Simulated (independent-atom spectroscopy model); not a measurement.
**Electron backscattering and penetration of Na₂Tl**

Material: Na₂Tl, density 4.684 g/cm³ (from a DFT-relaxed cell). Monte Carlo simulation with 6000 electron tracks, free-atom Dirac elastic cross sections and the Joy-Luo stopping power; no straggling, secondaries or channelling.

Input settings:

```yaml
task: "sem"
elements: ["Na", "Tl"]
counts: [2, 1]
density: 4.684   # g/cm^3
beam_energy: [3, 10, 20]   # keV
tilt: 0   # deg
```

Beam tilt 0° from the normal.

```csv
beam (keV),backscatter coefficient,mean exit energy / beam energy,depth holding 99 % of tracks (nm),median deposition depth (nm),radius holding 90 % of exits (nm)
3,0.39,0.73,130,38,57
10,0.42,0.75,740,220,360
20,0.42,0.75,2100,610,1100
```

Run: 0.93 s of CPU time on 1 thread of Intel(R) Xeon(R) Processor @ 2.60GHz (shared host), peak memory 0.87 GiB.
